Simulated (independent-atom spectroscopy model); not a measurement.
## X-ray reflectivity of CdTe / ZrO₂ / In₂O₃ / HfN / Si

Simulated: specular X-ray reflectivity by Parratt recursion with Névot-Croce roughness and Henke factors; no beam divergence or background; θ is the grazing angle of incidence, not 2θ. Photon energy 8047.8 eV; layers from the top.

```csv
layer,density (g/cm³),thickness (nm),roughness of its top (nm)
CdTe,5.31,5.07,0.34
ZrO₂,4.99,3.42,0.48
In₂O₃,6.93,17.7,0.43
HfN,12.84,17.8,0.7
Si,2.33,substrate,0.47
```

(θ (°), log₁₀ R): (0.070, -0.02), (0.090, -0.03), (0.110, -0.03), (0.130, -0.04), (0.150, -0.05), (0.170, -0.06), (0.190, -0.07), (0.210, -0.08), (0.230, -0.09), (0.250, -0.11), (0.270, -0.13), (0.290, -0.16), (0.310, -0.20), (0.330, -0.28), (0.350, -0.46), (0.370, -1.13), (0.390, -1.36), (0.410, -0.91), (0.430, -1.14), (0.450, -0.94), (0.470, -0.86), (0.490, -1.34), (0.510, -2.02), (0.530, -1.83), (0.550, -3.94), (0.570, -1.66), (0.590, -1.28), (0.610, -1.38), (0.630, -1.94), (0.650, -2.73), (0.670, -2.14), (0.690, -2.25), (0.710, -3.71), (0.730, -2.46), (0.750, -1.96), (0.770, -1.94), (0.790, -2.29), (0.810, -3.17), (0.830, -2.97), (0.850, -2.74), (0.870, -3.19), (0.890, -3.97), (0.910, -2.74), (0.930, -2.48), (0.950, -2.62), (0.970, -3.26), (0.990, -3.36), (1.010, -2.71), (1.030, -2.58), (1.050, -2.80), (1.070, -3.50), (1.090, -3.49), (1.110, -2.97), (1.130, -2.93), (1.150, -3.34), (1.170, -4.68), (1.190, -3.34), (1.210, -2.96), (1.230, -2.98), (1.250, -3.34)

The reflectivity stays below one half from 0.35° on. Away from its ends the grid shows 11 minima deeper than 0.02 in log₁₀ R, and log₁₀ R is -3.3 at 1.25°.
